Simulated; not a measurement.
Fe$_{3}$GeTe$_{2}$:
```xyz
6
Lattice="4.0531 0.0000 0.0000 -2.0265 3.5101 0.0000 0.0000 0.0000 37.0000" Properties=species:S:1:pos:R:3 pbc="T T F"
Fe     0.0000     0.0000    19.7337
Fe     0.0000     0.0000    17.2663
Fe     0.0000     2.3401    18.5000
Ge     2.0265     1.1700    18.5000
Te     0.0000     2.3401    21.0767
Te     0.0000     2.3401    15.9233
```
The run is spin-polarised; directions of the spins, atom by atom: ↑ ↑ ↑ 0 0 0.
Free-standing layer in the xy plane with vacuum along z and no interaction between images.

Relaxed with PBE.

Problem. Tabulate the total density of states from PBE (plane waves, PAW).

Solution. States/eV per cell of 6 atoms, means over 0.25 eV bins, energy of the bin centre from the Fermi level.

```tsv
E (eV)	total
-7.85	0.00
-7.60	0.00
-7.35	0.00
-7.10	0.00
-6.85	0.00
-6.60	0.04
-6.35	0.83
-6.10	1.80
-5.85	1.61
-5.60	2.01
-5.35	3.46
-5.10	3.77
-4.85	3.45
-4.60	3.69
-4.35	3.47
-4.10	4.37
-3.85	5.71
-3.60	7.33
-3.35	8.50
-3.10	6.56
-2.85	11.18
-2.60	9.79
-2.35	7.33
-2.10	2.38
-1.85	6.43
-1.60	9.95
-1.35	7.61
-1.10	4.80
-0.85	11.05
-0.60	3.90
-0.35	2.48
-0.10	2.81
0.15	5.83
0.40	10.11
0.65	5.41
0.90	2.06
1.15	5.60
1.40	4.00
1.65	3.69
1.90	4.15
2.15	4.87
2.40	2.13
2.65	2.28
2.90	3.66
3.15	1.22
3.40	0.70
3.65	1.59
3.90	2.44
```

Space group P-6m2 (Fe3GeTe2-type). The layer was typed in or built on a layer type; whether it exists free-standing was not checked. Symmetry was held in the PBE relaxation; its stability against distortions is not shown here. Spin order of the final state: ferromagnetic, not a proven ground state. No Hubbard U is applied. Scalar-relativistic: spin–orbit coupling is off unless named, which matters more the heavier the elements.

Potentials: the later of the program's two PAW sets.
